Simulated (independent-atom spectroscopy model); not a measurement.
Simulated ion backscattering from a thin film (Rutherford cross sections with L'Ecuyer screening, mean atomic weights, no energy loss or resonances); ideal resolution, and atoms about as light as the ion give no peak. Conditions: 0.2 MeV ¹H ions, scattering angle 160°.

Problem. Which composition gives this spectrum?

| energy (keV) | relative intensity |
| --- | --- |
| 144.3 | 4.8 |
| 186.5 | 22.5 |
| 191.4 | 100.0 |

In this model the signal per atom, relative to the largest, is 0.0241 for the peak at 144.3, 0.451 for the peak at 186.5, 1.00 for the peak at 191.4.

A. Y₂Fe₁₇C₃
B. Y₂Fe₁₇C₂
C. Y₂FeC₄
D. Y₂Fe₁₇C

Solution. C. Assignments: 144.3 C, 186.5 Fe, 191.4 Y. Intensity over signal per atom gives C 4.8/0.0241 ≈ 200, Fe 22.5/0.451 ≈ 50, Y 100.0/1.00 ≈ 100, in the ratio 4 : 1 : 2.
